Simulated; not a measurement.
AlN:
Space group Fm-3m (No. 225); a = b = c = 4.0110 Å, α = β = γ = 90.00°

```
atom  site  symmetry       x       y       z
----  ----  --------  ------  ------  ------
Al      4a      m-3m  0.0000  0.0000  0.0000
N       4b      m-3m  0.5000  0.5000  0.5000
```
(The calculation used a cell of 2 atoms; values per cell refer to that cell.)

Relaxed with LDA.

Decompose the optical modes at the zone centre into irreducible representations, and say which are infrared and Raman allowed.

Point group m-3m: Γ_opt = T1u. Infrared: T1u. Raman: none.

Assign frequencies (DFPT, plane-wave PAW LDA; without the LO–TO term).

T1u 477 cm⁻¹.

This is a known high-pressure phase of the composition, computed here at zero pressure and temperature. The LDA relaxation kept the symmetry of its start; phonons on a q-mesh show no instability. The volume moved by -39 % from the start of the relaxation.

Potentials: the later of the program's two PAW sets.
